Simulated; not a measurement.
# A Si vacancy next to Sb started on a Si site in 4H-SiC, 95 atoms, charge 0

A calculation with the program (PAW, plane waves); the settings stand in the input.

Input file:

```yaml
crystal:
  lattice:
    - [9.234204, 0.000000, 0.000000]
    - [0.000000, 10.662740, 0.000000]
    - [0.000000, 0.000000, 10.075947]
  atoms:
    - { symbol: Si, position: [0.997374, 0.996492, 0.500159] }
    - { symbol: Si, position: [0.335021, 0.994907, 0.499751] }
    - { symbol: Si, position: [0.998420, 0.506210, 0.500145] }
    - { symbol: Si, position: [0.666801, 0.998784, 0.500120] }
    - { symbol: Si, position: [0.505131, 0.249560, 0.500605] }
    - { symbol: Si, position: [0.165345, 0.748528, 0.499663] }
    - { symbol: Si, position: [0.829882, 0.251290, 0.499991] }
    - { symbol: Si, position: [0.664766, 0.500981, 0.500055] }
    - { symbol: Si, position: [0.499574, 0.746900, 0.499912] }
    - { symbol: Si, position: [0.830725, 0.750285, 0.499389] }
    - { symbol: Si, position: [0.997417, 0.165802, 0.246829] }
    - { symbol: Si, position: [0.336267, 0.165249, 0.245461] }
    - { symbol: Si, position: [0.166998, 0.421967, 0.247344] }
    - { symbol: Si, position: [0.998745, 0.667763, 0.249213] }
    - { symbol: Si, position: [0.666395, 0.166782, 0.249950] }
    - { symbol: Si, position: [0.500167, 0.416911, 0.248962] }
    - { symbol: Si, position: [0.332809, 0.666694, 0.249608] }
    - { symbol: Si, position: [0.166195, 0.915924, 0.249584] }
    - { symbol: Si, position: [0.832920, 0.417555, 0.249684] }
    - { symbol: Si, position: [0.665715, 0.666375, 0.248939] }
    - { symbol: Si, position: [0.500110, 0.915383, 0.249811] }
    - { symbol: Si, position: [0.832176, 0.916272, 0.249589] }
    - { symbol: Si, position: [0.165958, 0.080056, 0.753971] }
    - { symbol: Si, position: [0.996580, 0.335536, 0.754613] }
    - { symbol: Si, position: [0.499768, 0.082493, 0.750110] }
    - { symbol: Si, position: [0.336256, 0.334239, 0.755091] }
    - { symbol: Si, position: [0.165873, 0.583310, 0.748482] }
    - { symbol: Si, position: [0.998895, 0.832714, 0.749555] }
    - { symbol: Si, position: [0.832541, 0.083349, 0.750236] }
    - { symbol: Si, position: [0.666024, 0.333833, 0.749654] }
    - { symbol: Si, position: [0.499679, 0.583467, 0.747984] }
    - { symbol: Si, position: [0.332567, 0.832046, 0.749289] }
    - { symbol: Si, position: [0.832099, 0.583882, 0.749550] }
    - { symbol: Si, position: [0.665868, 0.833261, 0.749790] }
    - { symbol: Si, position: [0.998748, 0.999013, 0.000058] }
    - { symbol: Si, position: [0.333384, 0.998543, 0.999855] }
    - { symbol: Si, position: [0.166327, 0.249909, 0.001792] }
    - { symbol: Si, position: [0.998627, 0.501672, 0.999667] }
    - { symbol: Si, position: [0.666178, 0.999863, 0.999835] }
    - { symbol: Si, position: [0.500856, 0.249368, 0.999758] }
    - { symbol: Si, position: [0.333848, 0.501032, 0.998029] }
    - { symbol: Si, position: [0.165526, 0.749842, 0.999153] }
    - { symbol: Si, position: [0.831927, 0.250344, 0.000164] }
    - { symbol: Si, position: [0.666469, 0.500590, 0.999031] }
    - { symbol: Si, position: [0.499926, 0.749966, 0.999078] }
    - { symbol: Si, position: [0.832262, 0.750141, 0.999306] }
    - { symbol: Sb, position: [0.170454, 0.258022, 0.499837], spin: 0.125 }
    - { symbol: C, position: [0.999137, 0.999214, 0.186778] }
    - { symbol: C, position: [0.333433, 0.998568, 0.186563] }
    - { symbol: C, position: [0.166770, 0.250626, 0.190374] }
    - { symbol: C, position: [0.998382, 0.501857, 0.185381] }
    - { symbol: C, position: [0.666167, 0.000164, 0.187271] }
    - { symbol: C, position: [0.501108, 0.249709, 0.185484] }
    - { symbol: C, position: [0.334635, 0.501000, 0.185016] }
    - { symbol: C, position: [0.165536, 0.750044, 0.185957] }
    - { symbol: C, position: [0.832178, 0.250582, 0.186763] }
    - { symbol: C, position: [0.666910, 0.500358, 0.185710] }
    - { symbol: C, position: [0.499973, 0.749871, 0.185759] }
    - { symbol: C, position: [0.832148, 0.750370, 0.186428] }
    - { symbol: C, position: [0.999153, 0.999975, 0.687527] }
    - { symbol: C, position: [0.332501, 0.999551, 0.687198] }
    - { symbol: C, position: [0.166070, 0.249815, 0.704577], spin: 0.125 }
    - { symbol: C, position: [0.998617, 0.500256, 0.687456] }
    - { symbol: C, position: [0.666325, 0.999850, 0.687238] }
    - { symbol: C, position: [0.499419, 0.249054, 0.687764] }
    - { symbol: C, position: [0.332651, 0.499140, 0.704150], spin: 0.125 }
    - { symbol: C, position: [0.165282, 0.749913, 0.686830] }
    - { symbol: C, position: [0.833247, 0.250229, 0.687515] }
    - { symbol: C, position: [0.666325, 0.500058, 0.686977] }
    - { symbol: C, position: [0.499709, 0.750065, 0.686940] }
    - { symbol: C, position: [0.832035, 0.750191, 0.686708] }
    - { symbol: C, position: [0.987968, 0.160203, 0.434048], spin: 0.125 }
    - { symbol: C, position: [0.347628, 0.158885, 0.432682], spin: 0.125 }
    - { symbol: C, position: [0.159500, 0.434632, 0.429326], spin: 0.125 }
    - { symbol: C, position: [0.996523, 0.670299, 0.437098] }
    - { symbol: C, position: [0.668304, 0.164847, 0.437985] }
    - { symbol: C, position: [0.517650, 0.407596, 0.431016], spin: 0.125 }
    - { symbol: C, position: [0.331972, 0.680868, 0.431657], spin: 0.125 }
    - { symbol: C, position: [0.165339, 0.917284, 0.437759] }
    - { symbol: C, position: [0.833773, 0.417511, 0.437816] }
    - { symbol: C, position: [0.666154, 0.666072, 0.436944] }
    - { symbol: C, position: [0.501771, 0.914862, 0.437827] }
    - { symbol: C, position: [0.831590, 0.915382, 0.437536] }
    - { symbol: C, position: [0.166083, 0.082241, 0.940620] }
    - { symbol: C, position: [0.998822, 0.334063, 0.940941] }
    - { symbol: C, position: [0.499486, 0.082758, 0.937629] }
    - { symbol: C, position: [0.333991, 0.332469, 0.942059] }
    - { symbol: C, position: [0.165374, 0.583634, 0.937829] }
    - { symbol: C, position: [0.998876, 0.833219, 0.937090] }
    - { symbol: C, position: [0.832848, 0.083651, 0.938054] }
    - { symbol: C, position: [0.666253, 0.333605, 0.937064] }
    - { symbol: C, position: [0.500844, 0.583952, 0.937328] }
    - { symbol: C, position: [0.332678, 0.832690, 0.937039] }
    - { symbol: C, position: [0.832502, 0.583937, 0.936665] }
    - { symbol: C, position: [0.666181, 0.833816, 0.937317] }
  symmetry: { detect: false }
kpoints:
  mp_grid: { grid: [1, 1, 1], shift: [0.25, 0.25, 0.25] }
hamiltonian:
  xc: pbesol
magnetization:
  spin_polarized: true
scf:
  occupations: { method: fermi_dirac, width: 0.01 }
neb:
  images: 5
  f_tol: 0.06
  max_iterations: 90
  relax_end_points: true
  final_atoms:
    - { symbol: Si, position: [0.997374, 0.996492, 0.500159] }
    - { symbol: Si, position: [0.335021, 0.994907, 0.499751] }
    - { symbol: Si, position: [0.998420, 0.506210, 0.500145] }
    - { symbol: Si, position: [0.666801, 0.998784, 0.500120] }
    - { symbol: Si, position: [0.505131, 0.249560, 0.500605] }
    - { symbol: Si, position: [0.165345, 0.748528, 0.499663] }
    - { symbol: Si, position: [0.829882, 0.251290, 0.499991] }
    - { symbol: Si, position: [0.664766, 0.500981, 0.500055] }
    - { symbol: Si, position: [0.499574, 0.746900, 0.499912] }
    - { symbol: Si, position: [0.830725, 0.750285, 0.499389] }
    - { symbol: Si, position: [0.997417, 0.165802, 0.246829] }
    - { symbol: Si, position: [0.336267, 0.165249, 0.245461] }
    - { symbol: Si, position: [0.166998, 0.421967, 0.247344] }
    - { symbol: Si, position: [0.998745, 0.667763, 0.249213] }
    - { symbol: Si, position: [0.666395, 0.166782, 0.249950] }
    - { symbol: Si, position: [0.500167, 0.416911, 0.248962] }
    - { symbol: Si, position: [0.332809, 0.666694, 0.249608] }
    - { symbol: Si, position: [0.166195, 0.915924, 0.249584] }
    - { symbol: Si, position: [0.832920, 0.417555, 0.249684] }
    - { symbol: Si, position: [0.665715, 0.666375, 0.248939] }
    - { symbol: Si, position: [0.500110, 0.915383, 0.249811] }
    - { symbol: Si, position: [0.832176, 0.916272, 0.249589] }
    - { symbol: Si, position: [0.165958, 0.080056, 0.753971] }
    - { symbol: Si, position: [0.996580, 0.335536, 0.754613] }
    - { symbol: Si, position: [0.499768, 0.082493, 0.750110] }
    - { symbol: Si, position: [0.336256, 0.334239, 0.755091] }
    - { symbol: Si, position: [0.165873, 0.583310, 0.748482] }
    - { symbol: Si, position: [0.998895, 0.832714, 0.749555] }
    - { symbol: Si, position: [0.832541, 0.083349, 0.750236] }
    - { symbol: Si, position: [0.666024, 0.333833, 0.749654] }
    - { symbol: Si, position: [0.499679, 0.583467, 0.747984] }
    - { symbol: Si, position: [0.332567, 0.832046, 0.749289] }
    - { symbol: Si, position: [0.832099, 0.583882, 0.749550] }
    - { symbol: Si, position: [0.665868, 0.833261, 0.749790] }
    - { symbol: Si, position: [0.998748, 0.999013, 0.000058] }
    - { symbol: Si, position: [0.333384, 0.998543, 0.999855] }
    - { symbol: Si, position: [0.166327, 0.249909, 0.001792] }
    - { symbol: Si, position: [0.998627, 0.501672, 0.999667] }
    - { symbol: Si, position: [0.666178, 0.999863, 0.999835] }
    - { symbol: Si, position: [0.500856, 0.249368, 0.999758] }
    - { symbol: Si, position: [0.333848, 0.501032, 0.998029] }
    - { symbol: Si, position: [0.165526, 0.749842, 0.999153] }
    - { symbol: Si, position: [0.831927, 0.250344, 0.000164] }
    - { symbol: Si, position: [0.666469, 0.500590, 0.999031] }
    - { symbol: Si, position: [0.499926, 0.749966, 0.999078] }
    - { symbol: Si, position: [0.832262, 0.750141, 0.999306] }
    - { symbol: Sb, position: [0.333330, 0.500000, 0.499840], spin: 0.125 }
    - { symbol: C, position: [0.999137, 0.999214, 0.186778] }
    - { symbol: C, position: [0.333433, 0.998568, 0.186563] }
    - { symbol: C, position: [0.166770, 0.250626, 0.190374] }
    - { symbol: C, position: [0.998382, 0.501857, 0.185381] }
    - { symbol: C, position: [0.666167, 0.000164, 0.187271] }
    - { symbol: C, position: [0.501108, 0.249709, 0.185484] }
    - { symbol: C, position: [0.334635, 0.501000, 0.185016] }
    - { symbol: C, position: [0.165536, 0.750044, 0.185957] }
    - { symbol: C, position: [0.832178, 0.250582, 0.186763] }
    - { symbol: C, position: [0.666910, 0.500358, 0.185710] }
    - { symbol: C, position: [0.499973, 0.749871, 0.185759] }
    - { symbol: C, position: [0.832148, 0.750370, 0.186428] }
    - { symbol: C, position: [0.999153, 0.999975, 0.687527] }
    - { symbol: C, position: [0.332501, 0.999551, 0.687198] }
    - { symbol: C, position: [0.166070, 0.249815, 0.704577], spin: 0.125 }
    - { symbol: C, position: [0.998617, 0.500256, 0.687456] }
    - { symbol: C, position: [0.666325, 0.999850, 0.687238] }
    - { symbol: C, position: [0.499419, 0.249054, 0.687764] }
    - { symbol: C, position: [0.332651, 0.499140, 0.704150], spin: 0.125 }
    - { symbol: C, position: [0.165282, 0.749913, 0.686830] }
    - { symbol: C, position: [0.833247, 0.250229, 0.687515] }
    - { symbol: C, position: [0.666325, 0.500058, 0.686977] }
    - { symbol: C, position: [0.499709, 0.750065, 0.686940] }
    - { symbol: C, position: [0.832035, 0.750191, 0.686708] }
    - { symbol: C, position: [0.987968, 0.160203, 0.434048], spin: 0.125 }
    - { symbol: C, position: [0.347628, 0.158885, 0.432682], spin: 0.125 }
    - { symbol: C, position: [0.159500, 0.434632, 0.429326], spin: 0.125 }
    - { symbol: C, position: [0.996523, 0.670299, 0.437098] }
    - { symbol: C, position: [0.668304, 0.164847, 0.437985] }
    - { symbol: C, position: [0.517650, 0.407596, 0.431016], spin: 0.125 }
    - { symbol: C, position: [0.331972, 0.680868, 0.431657], spin: 0.125 }
    - { symbol: C, position: [0.165339, 0.917284, 0.437759] }
    - { symbol: C, position: [0.833773, 0.417511, 0.437816] }
    - { symbol: C, position: [0.666154, 0.666072, 0.436944] }
    - { symbol: C, position: [0.501771, 0.914862, 0.437827] }
    - { symbol: C, position: [0.831590, 0.915382, 0.437536] }
    - { symbol: C, position: [0.166083, 0.082241, 0.940620] }
    - { symbol: C, position: [0.998822, 0.334063, 0.940941] }
    - { symbol: C, position: [0.499486, 0.082758, 0.937629] }
    - { symbol: C, position: [0.333991, 0.332469, 0.942059] }
    - { symbol: C, position: [0.165374, 0.583634, 0.937829] }
    - { symbol: C, position: [0.998876, 0.833219, 0.937090] }
    - { symbol: C, position: [0.832848, 0.083651, 0.938054] }
    - { symbol: C, position: [0.666253, 0.333605, 0.937064] }
    - { symbol: C, position: [0.500844, 0.583952, 0.937328] }
    - { symbol: C, position: [0.332678, 0.832690, 0.937039] }
    - { symbol: C, position: [0.832502, 0.583937, 0.936665] }
    - { symbol: C, position: [0.666181, 0.833816, 0.937317] }
```

Command:

```sh
dft run in.yaml --threads 4 --pin off --max-ram 42750MiB --runs-dir r --events-out ev --progress --plain --backend cuda --devices 0, --max-vram 37GiB
```

The end of the output:

```
End of that report.
Error: NEB band did not converge after 90 iterations: max|band force component| = 1.25e0 eV/Å (threshold 6.0e-2); raise `neb.max_iterations` in a new run, which can start from the last band evaluated (`neb.initial_path`, with `crystal.atoms` and `neb.final_atoms` set to its first and last images), add images, or start from endpoints closer to local minima. Where this run's directory can be resumed
a run's events are kept only if it was started with --events-out <file>, and are in that file
```

The calculation stopped without meeting its thresholds.

The PBEsol path search behind this (95 atoms in its input) lasted 14 min of wall time on one NVIDIA H100 GPU, with 4 threads of AMD EPYC 7R13. The host was shared with other jobs. The program was a development build.
